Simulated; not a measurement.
A starting guess for NaF:

```xyz
2
Lattice="0.0000 2.4668 2.4668 2.4668 0.0000 2.4668 2.4668 2.4668 0.0000" Properties=species:S:1:pos:R:3 pbc="T T T"
Na     0.0000     0.0000     0.0000
F      1.2334     1.2334     1.2334
```

What pressure does the unnamed program at the PBE level (PAW) find here?

5.7 GPa.

Cell and atoms are relaxed under the start's symmetry. What changes?

The volume grows by 13.9 % and the energy changes by -33 meV/atom; space group F-43m. Structure at the end of this first relaxation, on an 8×8×8 k-mesh:
```xyz
2
Lattice="0.0000 2.5764 2.5764 2.5764 0.0000 2.5764 2.5764 2.5764 0.0000" Properties=species:S:1:pos:R:3 pbc="T T T"
Na     0.0000     0.0000     0.0000
F      1.2882     1.2882     1.2882
```

The start of the workflow was typed in or built on a structure type; neither database checked (COD, Materials Project) lists it. It is not the phase usual at ambient conditions (space group No. 225). The PBE relaxation kept the symmetry of its start; whether a distortion lowers the energy is not shown.

Potentials: the later of the program's two PAW sets.
